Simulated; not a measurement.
Relaxed TaS2 (CdI2 type):

```
CELL_PARAMETERS angstrom
      3.36644     0.00000     0.00000
     -1.68322     2.91543     0.00000
      0.00000     0.00000     5.95434
ATOMIC_POSITIONS crystal
  Ta 0.00000 0.00000 0.00000
  S  0.33333 0.66667 0.25511
  S  0.66667 0.33333 0.74489
```

In this cell atom 3 (S, nearest neighbour Ta at 2.467 Å; its periodic images, 3.4 Å or more away, move with it) is moved by u·(1.000, 0.000, 0.000) + v·(0.000, 0.000, 1.000); the rest is frozen.

Method: r2SCAN+rVV10 (plane waves to 500 eV, PAW, scalar-relativistic). k mesh 13×13×7 (Γ-centred), Fermi-Dirac smearing 0.05 eV. Points where atoms come too close for the PAW data are left out (x in tables, blank in figures). With partly filled bands, energies and forces of such displacements shift with the k mesh and the smearing. Fu and Fv are the components of the force on the atom. Spin-orbit coupling is left out, though Ta is heavy. TaS2 is run without spin polarisation. TaS2 was relaxed with its symmetry unable to fall.

Task: Estimate the Fu (eV/Å) for all points of the grid u = -0.620, -0.310, 0.000, 0.310, 0.620 by v = -0.620, -0.310, 0.000, 0.310, 0.620.

Result: Fu (eV/Å), with u across and v down:

```tsv
v \ u	-0.620	-0.310	0.000	0.310	0.620
-0.620	0.30	0.10	0.00	-0.10	-0.30
-0.310	1.25	0.74	0.00	-0.74	-1.25
0.000	3.90	2.05	0.00	-2.05	-3.90
0.310	x	4.46	0.00	-4.46	x
0.620	x	x	0.00	x	x
```

(A displaced cell: forces are minus the slopes of the energy, force constants its curvatures, and phonons follow from these.)
